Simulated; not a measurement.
Input:

Input:
```yaml
crystal:
  lattice:
    - [2.6708016761, 0.0, 0.0]
    - [0.0, 2.6708016761, 0.0]
    - [0.0, 0.0, 4.5415871529]
  atoms:
    - { symbol: Ag, position: [0.0, 0.0, 0.0] }
    - { symbol: W, position: [0.5, 0.5, 0.5] }
kpoints:
  mp_grid: { grid: [15, 15, 9] }
hamiltonian:
  xc: r2scan
  pseudopotentials: { paw: { folder: ./paw }, kind: paw }
scf:
  occupations: { method: gaussian, width: 0.1 }
relax:
  f_tol: 0.002
  max_steps: 60
  cell: { stress_tol: 0.015 }
output: { eigenvalues: true }
```

Output (shortened):

```
Pseudopotential: Ag, paw, valence charge 19
Pseudopotential: W, paw, valence charge 14
Functional definition: r2SCAN
Crystal: 2 atoms, lattice volume = 32.396 Å³
Basis set: ecut = 500 eV, 821 PW (Γ), exchange–correlation on 80×80×144 points (64 copies of the dense FFT grid, shifted against one another)
Bands: 21, of which v1, the nominal top of the filled ones, is band 17 counted from 1 (16 counted from 0)
Symmetry: 16 space group operations
Space group: P4/mmm (ITA 123), of the structure as read, at distance tolerance 3.2e-5 Å
k-points: 180 of 2025
SCF iter   1: F=—  HF=-18000.913841 eV  |F-HF|=—  |Δ(HF+E_count)|=         —  Δρ=5.90e-2  dr2=1.07e0  dr2_τ=3.59e-2  ethr=3.10e-3  ⟨swp⟩=4.1  Hψ=14143  notcnv=0
preconditioner: auto → Kerker (q_TF=auto, 2.737 Å⁻¹)
SCF iter   2: F=—  HF=-18000.759487 eV  |F-HF|=—  |Δ(HF+E_count)|=   1.54e-1  Δρ=3.22e-2  dr2=3.04e-1  dr2_τ=1.34e-2  ethr=3.10e-3  ⟨swp⟩=2.0  Hψ=5962  notcnv=0  defer=43
SCF iter   3: F=—  HF=-18000.755456 eV  |F-HF|=—  |Δ(HF+E_count)|=   4.03e-3  Δρ=9.21e-3  dr2=2.50e-2  dr2_τ=2.26e-3  ethr=9.23e-4  ⟨swp⟩=2.0  Hψ=6525  notcnv=0  defer=43
SCF iter   4: F=—  HF=-18000.755880 eV  |F-HF|=—  |Δ(HF+E_count)|=   4.24e-4  Δρ=2.41e-3  dr2=9.36e-4  dr2_τ=1.28e-4  ethr=7.58e-5  ⟨swp⟩=2.2  Hψ=5998  notcnv=0  defer=43
SCF iter   5: F=—  HF=-18000.756981 eV  |F-HF|=—  |Δ(HF+E_count)|=   1.10e-3  Δρ=5.37e-4  dr2=7.23e-5  dr2_τ=3.86e-6  ethr=2.84e-6  ⟨swp⟩=2.0  Hψ=6306  notcnv=0  defer=43
SCF iter   6: F=—  HF=-18000.757036 eV  |F-HF|=—  |Δ(HF+E_count)|=   5.52e-5  Δρ=1.47e-4  dr2=6.77e-6  dr2_τ=2.83e-7  ethr=2.19e-7  ⟨swp⟩=2.2  Hψ=5771  notcnv=0  defer=43
SCF iter   7: F=—  HF=-18000.757042 eV  |F-HF|=—  |Δ(HF+E_count)|=   5.38e-6  Δρ=3.77e-5  dr2=5.95e-7  dr2_τ=7.70e-9  ethr=2.05e-8  ⟨swp⟩=2.0  Hψ=5318  notcnv=0  defer=43
SCF iter   8: F=-18000.757043 eV  HF=-18000.757043 eV  |F-HF|=5.41e-9  |Δ(HF+E_count)|=   6.82e-7  Δρ=1.19e-5  dr2=6.71e-8  dr2_τ=1.51e-9  ethr=3.03e-10  ⟨swp⟩=6.1  Hψ=15092  notcnv=0
SCF 1 converged in 8 iterations: F = -18000.757043 eV  dr2 = 6.71e-8
relax step   1: F+E_penalty+E_count = -18000.75704251 eV  Δ(F+E_penalty+E_count) = +0.000e0 eV  max|allowed force component| = 0.0 eV/Å  Δτ_max = 0.0000 Å  P = -0.292 GPa  Ω = 32.396 Å³  (8 SCF iters, dr2 threshold 1.00e-7 eV, accepted)
Crystal: 2 atoms, lattice volume = 32.335 Å³
iter 1 solved again at ethr=1.03e-7 eV; its pass at ethr=3.10e-3 eV (dr2=3.40e-5 eV) is discarded
SCF iter   1: F=—  HF=-18000.756079 eV  |F-HF|=—  |Δ(HF+E_count)|=         —  Δρ=4.71e-4  dr2=4.98e-5  dr2_τ=1.10e-3  ethr=1.03e-7  ⟨swp⟩=3.1  Hψ=20539  notcnv=0
preconditioner: auto → Kerker (q_TF=auto, 2.738 Å⁻¹)
SCF iter   2: F=—  HF=-18000.757301 eV  |F-HF|=—  |Δ(HF+E_count)|=   1.22e-3  Δρ=2.25e-4  dr2=1.03e-5  dr2_τ=2.00e-6  ethr=1.03e-7  ⟨swp⟩=2.1  Hψ=6787  notcnv=0
SCF iter   3: F=—  HF=-18000.757303 eV  |F-HF|=—  |Δ(HF+E_count)|=   2.70e-6  Δρ=1.25e-4  dr2=3.39e-6  dr2_τ=2.14e-7  ethr=3.12e-8  ⟨swp⟩=2.2  Hψ=4791  notcnv=0
SCF iter   4: F=—  HF=-18000.757305 eV  |F-HF|=—  |Δ(HF+E_count)|=   1.78e-6  Δρ=3.99e-5  dr2=3.52e-7  dr2_τ=3.09e-8  ethr=1.03e-8  ⟨swp⟩=2.1  Hψ=5158  notcnv=0
SCF iter   5: F=-18000.757305 eV  HF=-18000.757305 eV  |F-HF|=1.92e-8  |Δ(HF+E_count)|=   1.40e-7  Δρ=1.08e-5  dr2=2.89e-8  dr2_τ=1.25e-9  ethr=6.06e-10  ⟨swp⟩=4.5  Hψ=13260  notcnv=0
SCF 2 converged in 5 iterations: F = -18000.757305 eV  dr2 = 2.89e-8
relax step   2: F+E_penalty+E_count = -18000.75730534 eV  Δ(F+E_penalty+E_count) = -2.628e-4 eV  max|allowed force component| = 0.0 eV/Å  Δτ_max = 0.0000 Å  P = +0.286 GPa  Ω = 32.335 Å³  energy of the carried Pulay correction = +2.962e-5 eV  (5 SCF iters, …
Crystal: 2 atoms, lattice volume = 32.408 Å³
iter 1 solved again at ethr=2.16e-7 eV; its pass at ethr=3.10e-3 eV (dr2=7.14e-5 eV) is discarded
SCF iter   1: F=—  HF=-18000.757044 eV  |F-HF|=—  |Δ(HF+E_count)|=         —  Δρ=3.91e-4  dr2=7.92e-5  dr2_τ=1.96e-4  ethr=2.16e-7  ⟨swp⟩=2.0  Hψ=18338  notcnv=0
preconditioner: auto → Kerker (q_TF=auto, 2.737 Å⁻¹)
SCF iter   2: F=—  HF=-18000.757302 eV  |F-HF|=—  |Δ(HF+E_count)|=   2.58e-4  Δρ=1.40e-4  dr2=9.37e-6  dr2_τ=9.09e-7  ethr=2.16e-7  ⟨swp⟩=2.1  Hψ=6134  notcnv=0
SCF iter   3: F=—  HF=-18000.757301 eV  |F-HF|=—  |Δ(HF+E_count)|=   9.44e-7  Δρ=7.48e-5  dr2=3.95e-6  dr2_τ=1.02e-7  ethr=2.84e-8  ⟨swp⟩=1.0  Hψ=3783  notcnv=0
SCF iter   4: F=-18000.757301 eV  HF=-18000.757301 eV  |F-HF|=7.53e-8  |Δ(HF+E_count)|=   4.53e-7  Δρ=1.50e-5  dr2=1.43e-7  dr2_τ=3.84e-9  ethr=6.06e-10  ⟨swp⟩=2.9  Hψ=14610  notcnv=0
SCF 3 converged in 4 iterations: F = -18000.757301 eV  dr2 = 1.43e-7
relax step   3: F+E_penalty+E_count = -18000.75730064 eV  Δ(F+E_penalty+E_count) = +4.701e-6 eV  max|allowed force component| = 0.0 eV/Å  Δτ_max = 0.0000 Å  P = -0.209 GPa  Ω = 32.408 Å³  energy of the carried Pulay correction = -8.644e-6 eV  (4 SCF iters, …
Crystal: 2 atoms, lattice volume = 32.371 Å³
iter 1 solved again at ethr=1.22e-7 eV; its pass at ethr=3.10e-3 eV (dr2=4.04e-5 eV) is discarded
SCF iter   1: F=—  HF=-18000.757266 eV  |F-HF|=—  |Δ(HF+E_count)|=         —  Δρ=2.95e-4  dr2=4.28e-5  dr2_τ=6.38e-5  ethr=1.22e-7  ⟨swp⟩=2.0  Hψ=17875  notcnv=0
preconditioner: auto → Kerker (q_TF=auto, 2.737 Å⁻¹)
SCF iter   2: F=—  HF=-18000.757348 eV  |F-HF|=—  |Δ(HF+E_count)|=   8.25e-5  Δρ=8.13e-5  dr2=2.49e-6  dr2_τ=5.21e-7  ethr=1.22e-7  ⟨swp⟩=2.0  Hψ=6003  notcnv=0
SCF iter   3: F=—  HF=-18000.757349 eV  |F-HF|=—  |Δ(HF+E_count)|=   3.71e-8  Δρ=4.48e-5  dr2=9.44e-7  dr2_τ=3.24e-8  ethr=5.48e-10  ⟨swp⟩=5.0  Hψ=14778  notcnv=0
SCF iter   4: F=-18000.757349 eV  HF=-18000.757349 eV  |F-HF|=1.63e-8  |Δ(HF+E_count)|=   2.87e-8  Δρ=9.72e-6  dr2=4.09e-8  dr2_τ=1.62e-9  ethr=5.48e-10  ⟨swp⟩=2.5  Hψ=14024  notcnv=0
SCF 4 converged in 4 iterations: F = -18000.757349 eV  dr2 = 4.09e-8
relax step   4: F+E_penalty+E_count = -18000.75734854 eV  Δ(F+E_penalty+E_count) = -4.789e-5 eV  max|allowed force component| = 0.0 eV/Å  Δτ_max = 0.0000 Å  P = +0.003 GPa  Ω = 32.371 Å³  energy of the carried Pulay correction = +1.107e-5 eV  (4 SCF iters, …
Crystal: 2 atoms, lattice volume = 32.371 Å³
iter 1 solved again at ethr=4.96e-9 eV; its pass at ethr=3.10e-3 eV (dr2=1.64e-6 eV) is discarded
SCF iter   1: F=—  HF=-18000.757338 eV  |F-HF|=—  |Δ(HF+E_count)|=         —  Δρ=1.27e-5  dr2=4.39e-8  dr2_τ=3.31e-8  ethr=4.96e-9  ⟨swp⟩=3.2  Hψ=25492  notcnv=0
preconditioner: auto → Kerker (q_TF=auto, 2.737 Å⁻¹)
SCF iter   2: F=—  HF=-18000.757338 eV  |F-HF|=—  |Δ(HF+E_count)|=   3.23e-9  Δρ=7.42e-6  dr2=2.30e-8  dr2_τ=8.76e-10  ethr=1.33e-10  ⟨swp⟩=1.7  Hψ=4269  notcnv=0
SCF iter   3: F=—  HF=-18000.757338 eV  |F-HF|=—  |Δ(HF+E_count)|=   1.77e-9  Δρ=2.16e-6  dr2=2.41e-9  dr2_τ=1.47e-10  ethr=6.96e-11  ⟨swp⟩=2.2  Hψ=4712  notcnv=0
SCF iter   4: F=—  HF=-18000.757338 eV  |F-HF|=—  |Δ(HF+E_count)|=  4.62e-10  Δρ=9.21e-7  dr2=3.08e-10  dr2_τ=1.68e-11  ethr=7.30e-12  ⟨swp⟩=2.1  Hψ=5531  notcnv=0
SCF iter   5: F=—  HF=-18000.757338 eV  |F-HF|=—  |Δ(HF+E_count)|=  2.91e-11  Δρ=2.20e-7  dr2=1.44e-11  dr2_τ=1.41e-12  ethr=1.00e-12  ⟨swp⟩=2.2  Hψ=4910  notcnv=0
SCF iter   6: F=—  HF=-18000.757338 eV  |F-HF|=—  |Δ(HF+E_count)|=  1.46e-11  Δρ=7.41e-8  dr2=1.88e-12  dr2_τ=1.56e-13  ethr=1.00e-12  ⟨swp⟩=1.0  Hψ=3780  notcnv=0
SCF iter   7: F=-18000.757338 eV  HF=-18000.757338 eV  |F-HF|=3.64e-12  |Δ(HF+E_count)|=  7.28e-12  Δρ=1.85e-8  dr2=7.64e-14  dr2_τ=5.62e-15  ethr=1.00e-12  ⟨swp⟩=4.5  Hψ=12498  notcnv=0
SCF 5 converged in 7 iterations: F = -18000.757338 eV  dr2 = 7.64e-14
relax step   5: F+E_penalty+E_count = -18000.75733759 eV  Δ(F+E_penalty+E_count) = +1.095e-5 eV  max|allowed force component| = 0.0 eV/Å  Δτ_max = 0.0000 Å  P = +0.003 GPa  Ω = 32.371 Å³  stress off target by 1.49e-2 GPa  SCF on the basis re-selected at this …
basis re-selected at this cell: Δ(F+E_penalty+E_count) = +1.095e-5 eV, ΔP = +0.000 GPa vs the last step
the relaxation is at rest under the 16 symmetry operations that the run kept from its start: a minimum is not shown …
SCF converged after 7 iterations
Free energy (F): -18000.757338 eV
Harris-Foulkes:  -18000.757338 eV  (|F-HF|=3.64e-12)
Internal energy: -18000.752710 eV  (E = F + TS)
E sigma→0 (E₀):  -18000.755024 eV
Entropy (-TS):   -0.004627 eV (-2.314 meV/atom)
Fermi energy:    19.999619 eV
--- Per-component energies (eV) ---
  E_band       = -337.442007
  E_kinetic    = 889.546528
  E_local      = -2702.160405  (includes V_loc(G=0)·N_el)
  E_nonlocal   = 7.396744
  E_hartree    = 1299.960779
  E_xc         = -401.550388
  E_vxc        = -476.006731  (∫ρ·V_xc dr)
  E_paw        = -12582.599302  (= ΣΔE_a)
  E_vpaw       = -685.916426  (= ΣTr[D̂ρ^β])
  E_aug_tail   = 0.000209  (compensation charges beyond the density's cutoff)
  E_vtau       = 29.776507  (kinetic-family band-sum trace: ∫τ·v_τ [+ j·A + Jᵃ·Aᵃ] dr)
  E_ewald      = -4510.249416
  E_core_change = -1.097460  (= ΣΔE_core)
  E_smearing   = -0.004627  (= −TS)
  E_closure    = 0.000000  (closes the sum)
  Σ components = -18000.757338   (vs F -18000.757338, Δ=0.00e0)
  [band-id]    e_kinetic+e_local+e_nonlocal+2·e_hartree+e_vxc+e_vpaw+e_augmentation_tail+e_vtau = -337.442016   (vs E_band -337.442007, Δ=-9.11e-6)
--- Forces (eV/Å), atoms counted from 1 ---
  atom   1  Ag     0.00000000     0.00000000     0.00000000
  atom   2  W      0.00000000     0.00000000     0.00000000
  max |Σ_I F_I| component: 0.0 eV/Å
--- Stress (GPa, compression-positive) ---
       -0.002858       0.000000       0.000000
        0.000000      -0.002858       0.000000
        0.000000       0.000000       0.014857
  P = ⅓ Tr σ = 0.0030 GPa (0.030 kbar)
--- Band table (eV; the first three rows and the last of 180) ---
  k-point 0: bands = ["-75.1260", "-55.8751", "-37.6990", "-37.5816", "-37.5816", "-19.5488", "-18.8125", "-18.8125", "10.7965", "12.9203", "12.9887", "15.5613", "15.5613", "16.2801", "16.4305", "17.1750", "19.8322", "23.1427", "23.1427", "25.0853", "27.8265"]…
  k-point 1: bands = ["-75.1260", "-55.8752", "-37.6989", "-37.5816", "-37.5816", "-19.5499", "-18.8126", "-18.8126", "10.9205", "12.9480", "13.0026", "15.5790", "15.5790", "16.2537", "16.4312", "16.9884", "19.5445", "23.0611", "23.0611", "25.0824", "28.3644"]…
  k-point 2: bands = ["-75.1260", "-55.8752", "-37.6986", "-37.5816", "-37.5816", "-19.5528", "-18.8127", "-18.8127", "11.2802", "13.0148", "13.0387", "15.6246", "15.6246", "16.1863", "16.4330", "16.4383", "18.9670", "22.8606", "22.8606", "25.0752", "29.6875"]…
  k-point 179: bands = ["-75.0892", "-55.6954", "-37.7772", "-37.7771", "-37.6560", "-19.8502", "-19.8489", "-19.2874", "13.0537", "14.0879", "14.1135", "14.9145", "15.7136", "17.1540", "17.6432", "17.8477", "21.2987", "26.5575", "27.2593", "28.0583", "28.3818"]
--- Relaxed structure (4 steps of the walk, 4 accepted, 1 SCFs on fresh bases) ---
  F+E_penalty+E_count = -18000.75733759 eV   max|allowed force component| = 0.0 eV/Å   (the final SCF, on the basis selected at the relaxed cell)
  cell:  # Å, volume = 32.3711 Å³
    - [2.6660980891477046, 0.0, 0.0]
    - [0.0, 2.6660980891477046, 0.0]
    - [0.0, 0.0, 4.554134491818623]
  atoms:
    - { symbol: Ag, position: [0.0, 0.0, 0.0] }
    - { symbol: W, position: [0.5, 0.5, 0.49999999999999994] }
```

Cost: very roughly 80 core-seconds on shared cores.

The start of the workflow was typed in or built on a structure type; neither database checked (COD, Materials Project) lists it. Whether it is the stable phase at ambient conditions was not checked. Symmetry was held in the r²SCAN relaxation; its stability against distortions is not shown here. The run is not spin-polarised. Its formation energy is positive at this level, so this hypothetical ordered cell is unstable against separation into the elements. Spin–orbit coupling is left out wherever it is not named.

Potentials: the earlier of the program's two PAW sets. The files were generated under PBE; for other functionals the program regenerates the frozen cores, and for LDA and PBEsol the local potential too.

The program is a plane-wave DFT code.
